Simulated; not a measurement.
## Mg-25 nuclear quadrupole resonance in MgTiSiO₅

Cell: a Materials Project structure (computed, not necessarily an observed phase), taken as it stands.

Space group Cc (No. 9); a = 6.5379, b = 8.3796, c = 7.1606 Å, β = 114.79°.

```csv
site,Wyckoff,site symmetry,x,y,z
Mg,4a,1,0.4952,0.3285,0.7455
Ti,4a,1,0.4983,0.9930,0.4936
Si,4a,1,0.4998,0.6732,0.7601
O7,4a,1,0.3886,0.7841,0.8835
O8,4a,1,0.6105,0.7839,0.6374
O11,4a,1,0.1777,0.9519,0.4220
O12,4a,1,0.8209,0.9502,0.1001
O15,4a,1,0.4978,0.9103,0.2615
```

One atom of each set is listed; the run and its k-mesh use a cell of 16 atoms with edges of 5.31, 5.31, 7.16 Å.

Method: Kohn–Sham DFT, r2SCAN, plane waves and PAW (field gradients read without the response of the frozen cores, which leaves them typically 4 to 6 % off), scalar-relativistic, 500 eV cutoff, Γ-centred 5×5×4 k-points, Fermi–Dirac smearing 0.02 eV.

Mg-25: I = 5/2, Q = 199.4 mb (year-2017 value). Static lattice, zero field.

Q: Predict the zero-field Mg-25 lines of each site.

A: For I = 5/2 and η = 0 the lines are 3|C_Q|/20 and twice that; η pulls their ratio below 2. At large η the states mix, and weaker lines appear at sums of the main ones; lines under 5 % of the strongest are left out.

| site | atoms | V_zz (10²¹ V/m²) | C_Q (MHz) | η | line frequencies (MHz) |
| --- | --- | --- | --- | --- | --- |
| Mg | 2 | -2.99 | -14.4 | 0.87 | 3.51, 3.90, 7.40 |

At this cell the r2SCAN pressure is -5 GPa, so with r2SCAN the cell would shrink if it were relaxed. The entry's cell may itself be off. The largest force is 0.5 eV/Å, so the atoms aren't at the calculated equilibrium and relaxing them would move these values.

The run took 49 s of wall time (49 s of CPU time) and 0.92 GiB at its peak, on 1 thread of Intel Xeon 6975P-C (Granite Rapids) (x86_64; 16 cores open to the job, memory cap 3.0 GiB, no GPU), a shared host with a load of 0.4 a core.
